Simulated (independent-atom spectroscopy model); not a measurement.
## X-ray reflectivity of NbN / Ir / MoS₂ / Si

Simulated: specular X-ray reflectivity by Parratt recursion with Névot-Croce roughness and Henke factors; no beam divergence or background; θ is the grazing angle of incidence, not 2θ. Photon energy 10000 eV; layers from the top.

| layer | density (g/cm³) | thickness (nm) | roughness of its top (nm) |
| --- | --- | --- | --- |
| NbN | 7.51 | 14.2 | 0.86 |
| Ir | 20.16 | 44 | 0.51 |
| MoS₂ | 4.42 | 4.94 | 0.85 |
| Si | 2.33 | substrate | 0.63 |

```
θ (°)  log₁₀ R
 0.06    -0.01
 0.07    -0.01
 0.08    -0.01
 0.09    -0.01
  0.1    -0.01
 0.11    -0.01
 0.12    -0.01
 0.13    -0.02
 0.14    -0.02
 0.15    -0.02
 0.16    -0.02
 0.17    -0.02
 0.18    -0.02
 0.19    -0.03
  0.2    -0.03
 0.21    -0.03
 0.22    -0.03
 0.23    -0.04
 0.24    -0.04
 0.25    -0.05
 0.26    -0.05
 0.27    -0.06
 0.28    -0.07
 0.29    -0.08
  0.3    -0.10
 0.31    -0.12
 0.32    -0.16
 0.33    -0.23
 0.34    -0.34
 0.35    -0.49
 0.36    -0.53
 0.37    -0.42
 0.38    -0.31
 0.39    -0.25
  0.4    -0.22
 0.41    -0.22
 0.42    -0.24
 0.43    -0.29
 0.44    -0.38
 0.45    -0.55
```

The reflectivity stays below one half from 0.44° on. Away from its ends the grid shows 1 minimum deeper than 0.02 in log₁₀ R, and log₁₀ R is -0.5 at 0.45°.
